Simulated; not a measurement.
Here is the system:

MnPt$_{3}$:
```cif
data_MnPt3
_chemical_formula_sum 'Mn1 Pt3'
_space_group_name_H-M_alt 'P 1'
_space_group_IT_number 1
_cell_length_a 3.90918
_cell_length_b 3.90918
_cell_length_c 3.90918
_cell_angle_alpha 90.000
_cell_angle_beta 90.000
_cell_angle_gamma 90.000
loop_
_space_group_symop_operation_xyz
  'x, y, z'
loop_
_atom_site_label
_atom_site_type_symbol
_atom_site_fract_x
_atom_site_fract_y
_atom_site_fract_z
_atom_site_occupancy
Mn1 Mn 0.00000 0.00000 0.00000 1
Pt1 Pt 0.00000 0.50000 0.50000 1
Pt2 Pt 0.50000 0.00000 0.50000 1
Pt3 Pt 0.50000 0.50000 0.00000 1
```
Starting moments (μB, in the order of the atoms Mn Pt Pt Pt): 4.1 0.2 0.2 0.2.

This is the r²SCAN-relaxed structure.

Task: All from the unnamed program at the r²SCAN level (PAW), unless another level is named. Estimate the formation energy from the elements (no fitted shifts).

Result: -0.52 eV/atom.

Task: Next, the density of states at the Fermi level?

Result: 0.73 states/eV per atom (mean over ±0.08 eV).

Space group Pm-3m (Cu3Au type). The workflow started from an entry of the Crystallography Open Database (COD). Its standing as an ambient phase is unchecked. The r²SCAN relaxation kept the symmetry of its start; its stability against distortions is not shown here. Spin order of the final state: ferromagnetic, the only order run, not a proven ground state. Other orbital occupations within this spin state were not tried. For itinerant 3d metals, meta-GGAs of the SCAN family and hybrids are commonly reported to give too large moments. The references are the lowest solids computed at this level, not always the standard phases. The manganese reference at this level is an antiferromagnetic Cmcm phase, not α-Mn (plain r²SCAN puts it about 0.13 eV/atom below the α-Mn state found). Scalar-relativistic: spin–orbit coupling is off unless named, which matters more the heavier the elements.

Potentials: the later of the program's two PAW sets.
